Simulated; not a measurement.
C:
```yaml
crystal:
  lattice:
    - [1.25154, 0.72258, 6.21250]
    - [-1.25154, 0.72258, 6.21250]
    - [0.00000, -1.44515, 6.21250]
  atoms:
    - { symbol: C, position: [0.73567, 0.73567, 0.73567] }
    - { symbol: C, position: [0.81935, 0.81935, 0.81935] }
    - { symbol: C, position: [0.18065, 0.18065, 0.18065] }
    - { symbol: C, position: [0.26433, 0.26433, 0.26433] }
    - { symbol: C, position: [0.95879, 0.95879, 0.95879] }
    - { symbol: C, position: [0.04121, 0.04121, 0.04121] }
```

Relaxed with PBEsol. Independent-particle spectrum: no excitons, no local fields, no scissors shift; 0.1 eV broadening; ε₁ of the summed bands alone.

**Question.** Tabulate the dielectric function from PBEsol in a plane-wave PAW code.

**Answer.** 

| E (eV) | ε₁ xx | ε₂ xx | ε₁ zz | ε₂ zz |
|---|---|---|---|---|
| 0.0 | 5.71 | 0.00 | 5.93 | 0.00 |
| 0.4 | 5.72 | 0.00 | 5.94 | 0.00 |
| 0.8 | 5.74 | 0.00 | 5.96 | 0.00 |
| 1.2 | 5.78 | 0.00 | 6.00 | 0.00 |
| 1.6 | 5.82 | 0.00 | 6.06 | 0.00 |
| 2.0 | 5.89 | 0.00 | 6.14 | 0.00 |
| 2.4 | 5.97 | 0.00 | 6.23 | 0.00 |
| 2.8 | 6.07 | 0.00 | 6.36 | 0.00 |
| 3.2 | 6.20 | 0.00 | 6.51 | 0.00 |
| 3.6 | 6.35 | 0.00 | 6.70 | 0.00 |
| 4.0 | 6.53 | 0.00 | 6.94 | 0.00 |
| 4.4 | 6.76 | 0.00 | 7.25 | 0.00 |
| 4.8 | 7.06 | 0.00 | 7.68 | 0.00 |
| 5.2 | 7.52 | 0.04 | 8.45 | 0.19 |
| 5.6 | 8.03 | 0.40 | 9.07 | 0.59 |
| 6.0 | 8.27 | 0.70 | 9.60 | 1.76 |
| 6.4 | 8.62 | 0.89 | 9.54 | 2.53 |
| 6.8 | 9.19 | 1.08 | 9.50 | 3.16 |
| 7.2 | 10.00 | 1.89 | 9.46 | 3.74 |
| 7.6 | 10.39 | 2.54 | 9.45 | 4.26 |
| 8.0 | 10.79 | 3.48 | 9.46 | 4.67 |
| 8.4 | 11.22 | 4.29 | 9.62 | 5.28 |
| 8.8 | 11.95 | 5.61 | 10.14 | 5.95 |
| 9.2 | 12.32 | 7.39 | 11.01 | 7.44 |
| 9.6 | 12.46 | 9.55 | 11.03 | 9.51 |
| 10.0 | 11.59 | 12.62 | 10.49 | 12.12 |
| 10.4 | 9.51 | 15.96 | 6.08 | 15.03 |
| 10.8 | 6.60 | 18.28 | 3.84 | 13.96 |
| 11.2 | -1.02 | 16.48 | 3.30 | 14.34 |
| 11.6 | -3.50 | 14.59 | -0.88 | 15.60 |
| 12.0 | -3.91 | 11.10 | -3.22 | 13.02 |

**Question.** From ε at 5.4 eV (xx: 7.82 + 0.14i), find n, k, the normal reflectivity and the absorption coefficient.

**Answer.** n = 2.80, k = 0.025, R = 22 %, α = 2kE/ħc = 14000 cm⁻¹.

With all bands, ε∞ without local fields is 5.91 (xx = yy), 6.15 (zz). DFPT, with local fields, gives 5.74 (xx = yy), 6.00 (zz).

Space group R-3m. The start of the workflow was typed in or built on a structure type; the Crystallography Open Database files this formula in space group No. 166, but the cells were not matched. It is not the phase usual at ambient conditions (space group No. 194, 227). The PBEsol relaxation kept the symmetry of its start; whether a distortion lowers the energy is not shown.

Potentials: the earlier of the program's two PAW sets. The files were generated under PBE; for other functionals the program regenerates the frozen cores, and for LDA and PBEsol the local potential too.
